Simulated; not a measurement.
An input:

Input:
```yaml
crystal:
  lattice:
    - [7.59122, -2.7406, 0.0]
    - [7.59122, 2.7406, 0.0]
    - [0.0, 0.0, 5.32649]
  atoms:
    - { symbol: Si, position: [0.67835, 0.32165, 0.75] }
    - { symbol: Si, position: [0.32165, 0.67835, 0.25] }
    - { symbol: Bi, position: [0.61468, 0.05478, 0.25] }
    - { symbol: Bi, position: [0.38532, 0.94522, 0.75] }
    - { symbol: Bi, position: [0.94522, 0.38532, 0.25] }
    - { symbol: Bi, position: [0.05478, 0.61468, 0.75] }
    - { symbol: O, position: [0.25015, 0.25015, 0.0] }
    - { symbol: O, position: [0.74985, 0.74985, 0.5] }
    - { symbol: O, position: [0.74985, 0.74985, 0.0] }
    - { symbol: O, position: [0.25015, 0.25015, 0.5] }
    - { symbol: O, position: [0.73478, 0.08262, 0.75] }
    - { symbol: O, position: [0.26522, 0.91738, 0.25] }
    - { symbol: O, position: [0.91738, 0.26522, 0.75] }
    - { symbol: O, position: [0.08262, 0.73478, 0.25] }
    - { symbol: O, position: [0.5, 0.5, 0.0] }
    - { symbol: O, position: [0.5, 0.5, 0.5] }
kpoints:
  mp_grid: { grid: [5, 5, 5] }
basis: { xc_grid: 2 }
hamiltonian:
  xc: pbe
  pseudopotentials: { paw: { folder: ./paw }, kind: paw }
scf:
  occupations: { method: gaussian, width: 0.05 }
relax:
  f_tol: 0.02
  max_steps: 150
  cell: {}
output: { eigenvalues: true }
```

**Question.** How many symmetry operations and irreducible k-points will the run report?

**Answer.** 8 operations, 27 of 125 k-points.

**Question.** With a cutoff of 420 eV, how many plane waves at Γ?

**Answer.** 4341.

It took around 4 core-minutes (rough) on shared server cores.

Space group Cmcm. The start of the workflow was typed in or built on a structure type; neither database checked (COD, Materials Project) lists it. Whether it is the stable phase at ambient conditions was not checked. Symmetry was held in the PBE relaxation; its stability against distortions is not shown here. Scalar-relativistic: spin–orbit coupling is off unless named, which matters more the heavier the elements.

Potentials: the earlier of the program's two PAW sets.

The program is a plane-wave DFT code.
